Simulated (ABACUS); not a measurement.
Checks by hand on Bi2Te3 (R-3m, 5 atoms in the cell; from Materials Project mp-34202)

```
CELL_PARAMETERS angstrom
      2.20906     1.27540    10.75243
     -2.20906     1.27540    10.75243
      0.00000    -2.55081    10.75243
ATOMIC_POSITIONS crystal
  Bi 0.60317 0.60317 0.60317
  Bi 0.39683 0.39683 0.39683
  Te 0.78319 0.78319 0.78319
  Te 0.21681 0.21681 0.21681
  Te 0.00000 0.00000 0.00000
```

All values come from this method and carry its errors: LDA (PW92), PseudoDojo 0.4 standard norm-conserving LDA (tails mended) pseudopotentials (plane waves; ABACUS).

Main settings: KPT = Gamma 3 3 3 0 0 0; basis_type = pw; dft_functional = PWLDA; ecutwfc = 82.3 Ry; smearing_method = gaussian; smearing_sigma = 0.000734986 Ry; potentials = PseudoDojo 0.4 standard norm-conserving LDA (tails mended); symmetry = 1.

Spin-orbit coupling is left out, which matters for bands and gaps with elements this heavy. The structure comes from a collection of computed structures, made at another level of theory; the collection holds predicted forms beside known ones.

The cell holds 1226.6 bohr³ and the plane-wave cutoff is 82.3 Ry.

Problem. How many plane waves does a k-point need, and how does the count grow with the cutoff?

Solution. In Rydberg units |k + G|² ≤ E, a sphere of radius √82.3 = 9.072 bohr⁻¹. Each G takes (2π)³/V of reciprocal space, so N = V E^(3/2)/(6π²) = 1226.6 × 746.6/59.218 = 15465. The program's largest count at a k-point is 15496; single k-points scatter about the estimate. The count grows as E^(3/2): 20 % more cutoff means 31 % more plane waves.

The cell was also run at V = 179.949 Å³ (F = -12981.52251 eV, P = -2.32 GPa) and V = 183.584 Å³ (F = -12981.46086 eV, P = -3.12 GPa), scaled uniformly; the base has V = 181.767 Å³, P = -2.73 GPa and F₀ = -12981.49397 eV.

Problem. Check the pressure against the energies, and estimate the bulk modulus.

Solution. P = −dF/dV ≈ −(0.06165 eV)/(3.635 Å³) = -0.01696 eV/Å³; times 160.218 GPa per eV/Å³ this is -2.72 GPa, against -2.73 GPa from the stress tensor. B = −V dP/dV ≈ −181.767 × (-0.80 GPa)/(3.635 Å³) = 40 GPa at this volume. The curvature of the energies, B = V (F₊ + F₋ − 2F₀)/(ΔV/2)², gives 40 GPa. Shape and fractional positions were held, which usually makes B too large where they are free.

“Tails mended”: in these copies of the files the far tail of each local potential was reset to the Coulomb form.
